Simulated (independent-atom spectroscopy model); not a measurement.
Simulated ion backscattering from a thin film (Rutherford cross sections with L'Ecuyer screening, mean atomic weights, no energy loss or resonances); ideal resolution, and atoms about as light as the ion give no peak. Conditions: 2.3 MeV ⁴He ions, scattering angle 120°.

Q: Every element of the compound shows at least one peak. Which elements are present, and in what ratio?

```
energy (keV)  relative intensity
        1066                12.4
        1789                33.4
        2005               100.0
```

In this model the signal per atom, relative to the largest, is 0.0415 for the peak at 1066, 0.334 for the peak at 1789, 1.00 for the peak at 2005.

A: SrTiO₃. Assignments: 1066 O, 1789 Ti, 2005 Sr. Intensity over signal per atom gives O 12.4/0.0415 ≈ 300, Ti 33.4/0.334 ≈ 100, Sr 100.0/1.00 ≈ 100, in the ratio 3 : 1 : 1.
